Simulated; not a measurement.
Convex hull of Hg–H–Br

Method: DFT PBE, scalar-relativistic, plane waves, PAW. All cells share a 420 eV cutoff and Γ-centred k meshes spaced at most about 0.3 Å⁻¹ (about 0.25 or finer for metals, 2π included). No spin polarisation.

Energies over the elements count from the elements' standard structures at the same level (H₂ as a molecule), with no fitted energy shifts. The references include crystalline Br and crystalline Hg.

Temperature and zero-point effects are left out. Weakly bound directions are ill-defined at this level, which has no dispersion term (Hg2Br P6/mmm, HgBr I4/mmm, HBr Cmc2_1, HgBr2 Cmc2_1, HgBr3 P6_3/mcm and others). Spin–orbit coupling, which can matter for Hg, is left out. Kohn–Sham gaps at this level usually fall short of measured ones. The missing spin–orbit coupling can work the other way here. In Hg2Br P6/mmm an odd number of electrons in the primitive cell allows no gap without spin; a larger cell or a magnetic state could open one. The reference form of Br is held partly by dispersion forces, which this level lacks. With hydrogen, zero-point motion can shift formation energies by some tens of meV/atom.

The lowest database cell of Hg (-0.019) lies slightly below the reference, and the hull starts from that value.

| phase | lowest structure | reached from | V (Å³/atom) | ΔE_f (eV/atom) | above hull (eV/atom) | gap on mesh (eV) |
| --- | --- | --- | --- | --- | --- | --- |
| Hg3H | P6_3/mmc (No. 194) | Na3As type (P6_3/mmc) | 23.5 | 0.221 | 0.235 | 0.00 |
| HgH2 | P4/mmm (No. 123) | random cell | 15.5 | 0.432 | 0.438 | 0.00 |
| Hg3Br | Pm-3n (No. 223) | A15 type (Pm-3n) | 29.2 | -0.025 | 0.204 | 0.00 |
| Hg2Br | P6/mmm (No. 191) | TbCd2 type (P6/mmm) | 31.6 | -0.117 | 0.183 | 0.00 |
| HgBr | I4/mmm (No. 139) | a cell as deposited in COD | 34.8 | -0.439 | 0.000 | 2.43 |
| HBr | Cmc2_1 (No. 36) | a cell as deposited in COD | 30.0 | -0.256 | 0.000 | 4.98 |
| HgBr2 | Cmc2_1 (No. 36) | a cell as deposited in COD | 40.8 | -0.488 | 0.000 | 2.70 |
| HgBr3 | P6_3/mcm (No. 193) | anti-K3N type (P6_3/mcm) | 31.6 | -0.120 | 0.246 | 0.00 |
| Hg3H2Br | P-6m2 (No. 187) | ordered mixture on the anion sites of tungsten carbide | 20.8 | 0.300 | 0.453 | 0.00 |
| Hg2H3Br | P6/mmm (No. 191) | DyCo3B2 type (P6/mmm) | 15.2 | 0.565 | 0.714 | 0.00 |
| Hg2HBr | R3m (No. 160) | close-packed anion layers stacked AB, repeated with a shift to B | 22.8 | 0.179 | 0.403 | 0.00 |

On the hull of the phases computed: HgBr, HBr, HgBr2. The deepest is HgBr2 at -0.488 eV/atom.

Hg2Br in this cell would release 183 meV/atom by parting into 33.3 % Hg + 66.7 % HgBr (shares of atoms). Hg3Br in this cell would release 204 meV/atom by parting into 50.0 % Hg + 50.0 % HgBr (shares of atoms). Hg3H in this cell would release 235 meV/atom by parting into 75.0 % Hg + 25.0 % H₂ gas (shares of atoms). Some types were kept out of the candidates beforehand, so the set may lack a known form.
